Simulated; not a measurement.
Input:

Input:
```yaml
crystal:
  lattice:
    - [3.6399997966, 0.0, 0.0]
    - [-1.8199998983, 3.1523322936, 0.0]
    - [0.0, 0.0, 5.78032]
  atoms:
    - { symbol: Gd, position: [0.3333333333, 0.6666666667, 0.75], spin: 7.0 }
    - { symbol: Gd, position: [0.6666666667, 0.3333333333, 0.25], spin: 7.0 }
kpoints:
  mp_grid: { grid: [10, 10, 6] }
basis: { xc_grid: 2 }
hamiltonian:
  xc: pbe
  dispersion: d3bj
  pseudopotentials: { kind: paw }
magnetization: { spin_polarized: true }
scf:
  occupations: { method: gaussian, width: 0.1 }
relax:
  f_tol: 0.02
  max_steps: 150
  cell: {}
output: { eigenvalues: true, populations: true }
```

Output (shortened):

```
Gd: projections on atomic orbitals take those of the free atom [Kr 4d10] 4f7 5s2 5p6 5d1 6s2, of charge +0.00 (hamiltonian.pseudopotentials.projection_atoms) …
Pseudopotential: Gd, paw, valence charge 18
Functional definition: PBE
Crystal: 2 atoms, lattice volume = 66.326 Å³
Basis set: ecut = 420 eV, 1291 PW (Γ), exchange–correlation on 50×50×80 points (8 copies of the dense FFT grid, shifted against one another)
Bands: 30, of which v1, the nominal top of the filled ones, is band 18 counted from 1 (17 counted from 0)
Symmetry: 24 space group operations
Space group: P63/mmc (ITA 194), of the structure as read, at distance tolerance 4.0e-5 Å
k-points: 56 of 600
Starting moments: Σ|m| = 14 μB on 2 of 2 sites
Mixer restart at iter 1: flushing history
spin=Collinear: Kerker preconditioning applied to the charge; magnetization (m = ρ↑ − ρ↓) channel mixes plain (no charge-response kernel on spin).
SCF 1 converged in 13 iterations: F = -18665.332134 eV  dr2 = 8.90e-11
relax step   1: F+E_penalty+E_count = -18665.33213368 eV  Δ(F+E_penalty+E_count) = +0.000e0 eV  max|allowed force component| = 2.776e-17 eV/Å  Δτ_max = 0.0000 Å  P = -1.738 GPa  Ω = 66.326 Å³  (13 SCF iters, dr2 threshold 1.00e-7 eV, accepted)
Crystal: 2 atoms, lattice volume = 63.426 Å³
Basis set: ecut = 420 eV, 1225 PW (Γ), exchange–correlation on 50×50×80 points (8 copies of the dense FFT grid, shifted against one another)
Starting moments: Σ|m| = 14 μB on 2 of 2 sites; this step starts from the density that it was given
spin=Collinear: Kerker preconditioning applied to the charge; magnetization (m = ρ↑ − ρ↓) channel mixes plain (no charge-response kernel on spin).
SCF 2 converged in 8 iterations: F = -18665.351407 eV  dr2 = 1.02e-8
relax step   2: F+E_penalty+E_count = -18665.35140710 eV  Δ(F+E_penalty+E_count) = -1.927e-2 eV  max|allowed force component| = 3.412e-17 eV/Å  Δτ_max = 0.0000 Å  P = -0.248 GPa  Ω = 63.426 Å³  energy of the carried Pulay correction = +6.244e-4 eV  (8 SCF …
Crystal: 2 atoms, lattice volume = 62.963 Å³
spin=Collinear: Kerker preconditioning applied to the charge; magnetization (m = ρ↑ − ρ↓) channel mixes plain (no charge-response kernel on spin).
SCF 3 converged in 7 iterations: F = -18665.351912 eV  dr2 = 8.64e-9
relax step   3: F+E_penalty+E_count = -18665.35191164 eV  Δ(F+E_penalty+E_count) = -5.045e-4 eV  max|allowed force component| = 2.082e-17 eV/Å  Δτ_max = 0.0000 Å  P = +0.009 GPa  Ω = 62.963 Å³  energy of the carried Pulay correction = +7.271e-4 eV  (7 SCF …
Crystal: 2 atoms, lattice volume = 62.963 Å³
Basis set: ecut = 420 eV, 1225 PW (Γ), exchange–correlation on 48×48×80 points (8 copies of the dense FFT grid, shifted against one another)
spin=Collinear: Kerker preconditioning applied to the charge; magnetization (m = ρ↑ − ρ↓) channel mixes plain (no charge-response kernel on spin).
SCF 4 converged in 6 iterations: F = -18665.351301 eV  dr2 = 1.09e-11
relax step   4: F+E_penalty+E_count = -18665.35130116 eV  Δ(F+E_penalty+E_count) = +6.105e-4 eV  max|allowed force component| = 1.937e-17 eV/Å  Δτ_max = 0.0000 Å  P = +0.000 GPa  Ω = 62.963 Å³  stress off target by 1.98e-2 GPa  SCF on the basis re-selected at …
the relaxation's final electronic state is not compared with the one that a single-point calculation of its input finds at the relaxed geometry …
SCF converged after 6 iterations
Magnetization: 15.3106 μB (25.6553 up, 10.3447 down)
Absolute magnetization: 15.3106 μB (∫|ρ↑−ρ↓|)
Spin contamination: 0.0171 ħ² per cell (⟨S²⟩ above its minimum at these occupations)
Per-site moments (μB) at R_I (Å): [(7.3661737645727055, 1.4519429303502152), (7.366173764572706, 1.4519429303502152)]
Free energy (F): -18665.351301 eV
Harris-Foulkes:  -18665.351301 eV  (|F-HF|=1.09e-11)
Internal energy: -18665.336315 eV  (E = F + TS)
E sigma→0 (E₀):  -18665.343808 eV
Entropy (-TS):   -0.014986 eV (-7.493 meV/atom)
Fermi energy:    12.944261 eV
--- Per-component energies (eV) ---
  E_band       = -36.964153
  E_kinetic    = 807.461796
  E_local      = -4125.851170  (includes V_loc(G=0)·N_el)
  E_nonlocal   = 577.783016
  E_hartree    = 1708.576152
  E_xc         = -466.902972
  E_vxc        = -506.385162  (∫ρ·V_xc dr)
  E_paw        = -12898.332038  (= ΣΔE_a)
  E_vpaw       = -207.125167  (= ΣTr[D̂ρ^β])
  E_aug_tail   = 0.000000  (compensation charges beyond the density's cutoff)
  E_ewald      = -4267.137051
  E_disp       = -0.934049  (pairwise vdW)
  E_smearing   = -0.014986  (= −TS)
  E_closure    = 0.000000  (closes the sum)
  Σ components = -18665.351301   (vs F -18665.351301, Δ=0.00e0)
--- Forces (eV/Å), atoms counted from 1 ---
  atom   1  Gd     0.00000000     0.00000000     0.00000000
  atom   2  Gd     0.00000000     0.00000000     0.00000000
  max |Σ_I F_I| component: 2.89e-18 eV/Å
--- Stress (GPa, compression-positive) ---
       -0.009362       0.000000       0.000000
        0.000000      -0.009362       0.000000
        0.000000       0.000000       0.019837
  P = ⅓ Tr σ = 0.0004 GPa (0.004 kbar)
--- Band table (eV; the first three rows and the last of 112) ---
  k-point 0 ↑: bands = ["-32.2289", "-32.1444", "-10.0876", "-9.3674", "-9.3674", "-9.2470", "-9.2470", "-9.2340", "7.8120", "8.1906", "8.2128", "8.2152", "8.2739", "8.2739", "8.2746", "8.2746", "8.2992", "8.2992", "8.2999", "8.3427", "8.3427", "8.3751", …
  k-point 1 ↑: bands = ["-32.2233", "-32.1501", "-10.0345", "-9.3594", "-9.3594", "-9.2959", "-9.2551", "-9.2551", "8.0120", "8.1887", "8.2083", "8.2278", "8.2532", "8.2532", "8.2838", "8.2838", "8.2967", "8.3026", "8.3026", "8.3534", "8.3534", "8.3755", …
  k-point 2 ↑: bands = ["-32.2080", "-32.1657", "-9.8869", "-9.4611", "-9.3375", "-9.3375", "-9.2773", "-9.2773", "8.1726", "8.1933", "8.2434", "8.2434", "8.2443", "8.2610", "8.2610", "8.2861", "8.3320", "8.3320", "8.3618", "8.3618", "8.3765", "8.3794", …
  k-point 55 ↓: bands = ["-28.9381", "-28.9381", "-7.5970", "-7.5970", "-7.3314", "-7.3314", "-6.9546", "-6.9546", "12.5179", "12.5179", "12.9933", "12.9933", "13.4107", "13.4107", "13.4540", "13.4540", "13.4767", "13.4767", "13.5686", "13.5686", "13.6549", …
--- Relaxed structure (3 steps of the walk, 3 accepted, 1 SCFs on fresh bases) ---
  F+E_penalty+E_count = -18665.35130116 eV   max|allowed force component| = 1.937e-17 eV/Å   (the final SCF, on the basis selected at the relaxed cell)
  cell:  # Å, volume = 62.9632 Å³
    - [3.5691518379745575, 0.0, 0.0]
    - [-1.7845759189872787, 3.0909761616498876, 0.0]
    - [0.0, 0.0, 5.707239057996033]
  atoms:
    - { symbol: Gd, position: [0.33333333333333326, 0.6666666666666665, 0.7499999999999999] }
    - { symbol: Gd, position: [0.6666666666666665, 0.33333333333333326, 0.25] }
--- Löwdin populations: 2 sites ---
  site symbol       q [e]    m [muB]
     0     Gd     17.9653     7.6431
     1     Gd     17.9653     7.6431
  spilling = 0.001929 (of n_electrons = 36.000000)
```

Cost: about 70 core-seconds (a rough figure) on shared cores.

Space group P6_3/mmc (hcp (Mg type)). The PBE+D3(BJ) relaxation kept the symmetry of its start. The run shown is ferromagnetic. At its relaxed geometry, 5 collinear orders were compared on coarse meshes, and the antiferromagnetic one with the cell's two sites opposed came out lowest, so the state shown isn't the ground state at this level. Textbook magnetic order: ferromagnetic. The 4f shell is in the valence, and the state reached may lie above the lowest one. No Hubbard U is applied. The pairwise dispersion correction was not fitted to metals. Spin–orbit coupling is left out wherever it is not named.

Potentials: the later of the program's two PAW sets.

The program is a plane-wave DFT code.
